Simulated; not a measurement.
Input:

Input:
```yaml
crystal:
  lattice:
    - [2.9124640914, 0.0, 0.0]
    - [-1.4562320457, 2.5222678908, 0.0]
    - [0.0, 0.0, 38.0]
  periodic: [true, true, false]
  atoms:
    - { symbol: F, position: [0.0, 0.0, 0.4261295892] }
    - { symbol: Nb, position: [0.6666666667, 0.3333333333, 0.4645998676] }
    - { symbol: N, position: [0.0, 0.0, 0.5] }
    - { symbol: Nb, position: [0.3333333333, 0.6666666667, 0.5354001324] }
    - { symbol: F, position: [0.0, 0.0, 0.5738704108] }
kpoints:
  mp_grid: { grid: [24, 24, 1] }
basis: { xc_grid: 2 }
hamiltonian:
  xc: pbe
  pseudopotentials: { kind: paw }
scf:
  occupations: { method: gaussian, width: 0.05 }
relax:
  f_tol: 0.005
  max_steps: 150
output:
  eigenvalues: true
  stress: true
  write_potential: true
  volumetric_format: []
```

Output (shortened):

```
WARN output.stress: scf.convergence.dr2_threshold = 2.5e-8 eV (the default of a walk held to its f_tol) is looser than the 5e-10 eV advised for a printed …
Relaxation: its limit of steps is 150 (relax.max_steps)
Pseudopotentials: kind: paw
Pseudopotential: F, paw, valence charge 7
Pseudopotential: Nb, paw, valence charge 13
Pseudopotential: N, paw, valence charge 5
Functional definition: PBE
Crystal: 5 atoms, lattice volume = 279.149 Å³
Basis set: ecut = 420 eV, 5407 PW (Γ), exchange–correlation on 40×40×512 points (8 copies of the dense FFT grid, shifted against one another)
Bands: 28, of which v1, the nominal top of the filled ones, is band 23 counted from 1 (22 counted from 0)
Symmetry: 12 space group operations
Space group: P-3m1 (ITA 164), of the structure as read, at distance tolerance 6.5e-5 Å
k-points: 61 of 576
Initial wavefunctions: pseudopotential atomic-orbital guess
Eigensolver: davidson
Functional: x = pbe(κ = 0.804, μ = 0.2195149727645171), c = pbe(β = 0.06672455060314922)
all-band conjugate gradients solve this SCF's bands
SCF 1 converged in 6 iterations: F = -11108.275395 eV  dr2 = 1.53e-7
relax step   1: F+E_penalty+E_count = -11108.27539473 eV  Δ(F+E_penalty+E_count) = +0.000e0 eV  max|allowed force component| = 2.644e-1 eV/Å  Δτ_max = 0.0000 Å  (6 SCF iters, dr2 threshold 6.25e-7 eV, accepted)
density extrapolation: transplant  |δρ|_rms = 3.057e-2 e/Å³  SAD shift = 6.083e-2 e/Å³
Crystal: 5 atoms, lattice volume = 279.149 Å³
Initial density: handed on by an earlier stage of this run
Initial wavefunctions: those handed on with the density
SCF 2 converged in 7 iterations: F = -11108.291886 eV  dr2 = 4.46e-9
relax step   2: F+E_penalty+E_count = -11108.29188629 eV  Δ(F+E_penalty+E_count) = -1.649e-2 eV  max|allowed force component| = 4.569e-2 eV/Å  Δτ_max = 0.0525 Å  (7 SCF iters, dr2 threshold 4.37e-6 eV, accepted)
density extrapolation: transplant  |δρ|_rms = 3.069e-2 e/Å³  SAD shift = 9.154e-3 e/Å³
Crystal: 5 atoms, lattice volume = 279.149 Å³
SCF 3 converged in 5 iterations: F = -11108.292434 eV  dr2 = 1.52e-8
relax step   3: F+E_penalty+E_count = -11108.29243423 eV  Δ(F+E_penalty+E_count) = -5.479e-4 eV  max|allowed force component| = 4.243e-3 eV/Å  Δτ_max = 0.0079 Å  (5 SCF iters, dr2 threshold 1.30e-7 eV, accepted)
Crystal: 5 atoms, lattice volume = 279.149 Å³
SCF 4 converged in 2 iterations: F = -11108.292434 eV  dr2 = 5.52e-9
relax step   4: F+E_penalty+E_count = -11108.29243423 eV  Δ(F+E_penalty+E_count) = -2.727e-9 eV  max|allowed force component| = 4.331e-3 eV/Å  Δτ_max = 0.0000 Å  (2 SCF iters, accepted)
WARN: The output density's exchange-correlation potential varies sharply where the density is thin …
SCF converged after 2 iterations
Stability not checked: this state was not tested for a lower state beside it, because too few of the mixer's solves of this state at the end of the SCF gave a …
Free energy (F): -11108.292434 eV
Harris-Foulkes:  -11108.292434 eV  (|F-HF|=1.76e-8)
Internal energy: -11108.289627 eV  (E = F + TS)
E sigma→0 (E₀):  -11108.291031 eV
Entropy (-TS):   -0.002807 eV (-0.561 meV/atom)
Fermi energy:    -4.341041 eV
--- Per-component energies (eV) ---
  E_band       = -1094.742783
  E_kinetic    = 1338.101662
  E_local      = -183378.696226  (includes V_loc(G=0)·N_el)
  E_nonlocal   = 430.933722
  E_hartree    = 90794.432057
  E_xc         = -572.304645
  E_vxc        = -709.114496  (∫ρ·V_xc dr)
  E_paw        = -6674.298647  (= ΣΔE_a)
  E_vpaw       = -364.829973  (= ΣTr[D̂ρ^β])
  E_aug_tail   = 0.004233  (compensation charges beyond the density's cutoff)
  E_ewald      = 86953.538218
  E_smearing   = -0.002807  (= −TS)
  E_closure    = 0.000000  (closes the sum)
  Σ components = -11108.292434   (vs F -11108.292434, Δ=0.00e0)
--- Forces (eV/Å), atoms counted from 1 ---
  atom   1  F      0.00000000     0.00000000    -0.00018808
  atom   2  Nb     0.00000000     0.00000000     0.00433106
  atom   3  N      0.00000000     0.00000000     0.00000000
  atom   4  Nb     0.00000000     0.00000000    -0.00433106
  atom   5  F      0.00000000     0.00000000     0.00018808
  max |Σ_I F_I| component: 3.70e-17 eV/Å
--- 2D stress c σ (N/m, compression-positive) ---
        6.617113       0.000000       0.000000
        0.000000       6.617113       0.000000
        0.000000       0.000000       0.000000
  P = ½ c Tr σ = 6.6171 N/m
  The stress holds the Pulay correction. Without it, at fixed plane waves: P = 6.1734 N/m
  The stress includes an estimate of the error left by incomplete SCF convergence (largest component 0.0011 N/m; it does not cover the PAW one-centre terms).
--- Band table (eV; the first three rows and the last of 61) ---
  k-point 0: bands = ["-60.9662", "-60.9182", "-37.6968", "-37.2297", "-36.3598", "-36.3598", "-36.3399", "-36.3399", "-30.4137", "-30.3657", "-21.3541", "-13.5587", "-12.4020", "-11.4215", "-11.4215", "-11.4161", "-11.4161", "-10.6218", "-9.8285", "-9.8285", …
  k-point 1: bands = ["-60.9629", "-60.9153", "-37.6893", "-37.2261", "-36.3842", "-36.3659", "-36.3643", "-36.3436", "-30.4080", "-30.3621", "-21.3432", "-13.5224", "-12.3995", "-11.4660", "-11.4488", "-11.4254", "-11.4160", "-10.6158", "-9.8908", "-9.8339", …
  k-point 2: bands = ["-60.9535", "-60.9069", "-37.6671", "-37.2158", "-36.4559", "-36.4340", "-36.3832", "-36.3549", "-30.3917", "-30.3517", "-21.3119", "-13.4192", "-12.3938", "-11.5855", "-11.5434", "-11.4356", "-11.4193", "-10.6121", "-10.0585", …
  k-point 60: bands = ["-60.7366", "-60.7366", "-37.4351", "-37.2833", "-37.2274", "-37.2274", "-36.9914", "-36.9914", "-30.1878", "-30.1752", "-20.7127", "-13.1356", "-13.1356", "-12.3646", "-12.3646", "-12.2030", "-12.1503", "-11.1715", "-11.1715", …
  band table: 28 of 28 bands, residual norms ≤ 1.0e-3 eV
--- Relaxed structure (4 steps of the walk, 4 accepted, 0 SCFs on fresh bases) ---
  F+E_penalty+E_count = -11108.29243423 eV   max|allowed force component| = 4.331e-3 eV/Å
  cell:  # Å, volume = 279.1486 Å³
    - [2.9124640914217292, 0.0, 0.0]
    - [-1.4562320457108646, 2.5222678907811815, 0.0]
    - [0.0, 0.0, 38.0]
  atoms:
    - { symbol: F, position: [0.0, 0.0, 0.424955698692476] }
    - { symbol: Nb, position: [0.6666666666666666, 0.3333333333333333, 0.4639128756755357] }
    - { symbol: N, position: [0.0, 0.0, 0.5] }
    - { symbol: Nb, position: [0.3333333333333333, 0.6666666666666667, 0.5360871243244643] }
    - { symbol: F, position: [0.0, 0.0, 0.5750443013075239] }
```

Cost: roughly 2.8 core-minutes on shared cores.

This run is a variant of the relaxed cell: strain -2 % along x, -2 % along y, atoms relaxed.

The layer was typed in or built on a layer type; whether it exists free-standing was not checked. The strained cell keeps its size and symmetry.

Potentials: the later of the program's two PAW sets.

The program is a plane-wave DFT code.
